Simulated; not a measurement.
A starting guess for SiW3:

```xyz
4
Lattice="0.0000 3.4075 3.4075 3.4075 0.0000 3.4075 3.4075 3.4075 0.0000" Properties=species:S:1:pos:R:3 pbc="T T T"
Si     0.0000     0.0000     0.0000
W      3.4075     3.4075     3.4075
W      1.7037     1.7037     1.7037
W      5.1112     5.1112     5.1112
```

What pressure does r²SCAN in a plane-wave PAW code find here?

-42.9 GPa.

Cell and atoms are relaxed under the start's symmetry. What changes?

The volume shrinks by 24.3 % and the energy changes by -835 meV/atom; space group Fm-3m. Structure at the end of this first relaxation, on a coarse k-mesh:
```xyz
4
Lattice="0.0000 3.1049 3.1049 3.1049 0.0000 3.1049 3.1049 3.1049 0.0000" Properties=species:S:1:pos:R:3 pbc="T T T"
Si     0.0000     0.0000     0.0000
W      3.1049     3.1049     3.1049
W      1.5525     1.5525     1.5525
W      4.6574     4.6574     4.6574
```

The cell is a constructed one: a structure type filled with these elements; neither database checked (COD, Materials Project) lists it. Its standing as an ambient phase is unchecked. The cell was relaxed with r²SCAN under the symmetry of its start; its stability against distortions is not shown here. No spin polarisation was allowed. Spin–orbit coupling is left out wherever it is not named.

Potentials: the earlier of the program's two PAW sets. The files were generated under PBE; for other functionals the program regenerates the frozen cores, and for LDA and PBEsol the local potential too.
